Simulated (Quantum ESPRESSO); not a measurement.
## Be3N2 (P6₃/mmc) under strain

```
Be3N2
1.0
    2.84168     0.00000     0.00000
   -1.42084     2.46097     0.00000
    0.00000     0.00000     9.74684
Be N
6 4
Direct
  0.33333   0.66667   0.07849
  0.66667   0.33333   0.92151
  0.66667   0.33333   0.57849
  0.33333   0.66667   0.42151
  0.00000   0.00000   0.25000
  0.00000   0.00000   0.75000
  0.00000   0.00000   0.00000
  0.00000   0.00000   0.50000
  0.33333   0.66667   0.25000
  0.66667   0.33333   0.75000
```
The cell comes from the Materials Project (a computed structure). It is Be3N2 in P6₃/mmc; whether this form has been observed was not checked. Stability against distortions was not tested.

Isotropic strain: all lattice vectors are scaled together, so the volume changes by about three times as much; fractional positions kept.

Method: field gradients by PBE PAW (JTH datasets; density from pw.x of a modified build of Quantum ESPRESSO, gradients reconstructed from it by a script), 25 Ha, k-mesh 9×9×3 through Γ. Values are those of the named site's first atom. Cores are frozen. Against all-electron runs on small test molecules, this scheme's |Vzz| missed by under 1 % on N. Be had no test against all-electron runs.

Unchanged cell: Vzz Be2 (a.u.) = 0.163, Vzz N1 (a.u.) = -0.099, Vzz N2 (a.u.) = 0.255.

Q: How do these values move along the path (lattice scale factor: 0.98, 1.02)?

A: 
```
lattice scale factor  Vzz Be2 (a.u.)  Vzz N1 (a.u.)  Vzz N2 (a.u.)
--------------------  --------------  -------------  -------------
0.98                           0.169         -0.088          0.258
1                              0.163         -0.099          0.255
1.02                           0.157         -0.110          0.252
```
